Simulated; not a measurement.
Ti2Cu:
```
CELL_PARAMETERS angstrom
     -1.46929     1.46929     5.37568
      1.46929    -1.46929     5.37568
      1.46929     1.46929    -5.37568
ATOMIC_POSITIONS crystal
  Ti 0.66208 0.66208 0.00000
  Ti 0.33792 0.33792 0.00000
  Cu 0.00000 0.00000 0.00000
```

Relaxed with PBE. Special points in fractions of this cell's reciprocal vectors: Γ (0.000, 0.000, 0.000); X (0.000, 0.000, 0.500); P (0.250, 0.250, 0.250); N (0.000, 0.500, 0.000); M (0.500, 0.500, -0.500); S (0.269, 0.731, -0.269); S0 (-0.269, 0.269, 0.269); R (-0.037, 0.037, 0.500); G (0.500, 0.500, -0.037).

Task: List the band energies nearest the Fermi level at these points for the unnamed program at the PBE level (PAW).

Result: In eV from the Fermi level; about four levels below and three above (degenerate sets whole), none deeper than 8.9 eV; points with the same levels are listed once.

```tsv
k	below	above
Γ	-3.05 -3.05 -2.82 -1.48 -0.86	0.38 1.31 1.31
X	-1.75 -1.52 -0.77 -0.74	1.47 1.90 2.41
P	-2.18 -1.52 -1.49 -1.49	0.38 0.38 2.01
N	-3.03 -1.80 -1.23 -0.69	0.19 0.45 0.58
M	-3.05 -3.05 -2.82 -1.22 -0.78	0.20 0.91 0.91
S	-1.56 -1.52 -0.43 -0.21	0.33 0.75 0.87
R	-1.69 -1.55 -0.85 -0.78	1.38 1.90 2.39
```

Space group I4/mmm (MoSi2 or CaC2 type). The first step of the workflow began from a Materials Project structure, measured or hypothetical; the Crystallography Open Database copy checked does not list it. With Ti and Cu taken as one species the cell has the higher symmetry I4/mmm, so it may be an ordered model of a mixed-site phase. Whether it is the stable phase at ambient conditions was not checked. The cell was relaxed with PBE under the symmetry of its start; its stability against distortions is not shown here. No spin polarisation was allowed.

Potentials: the later of the program's two PAW sets.
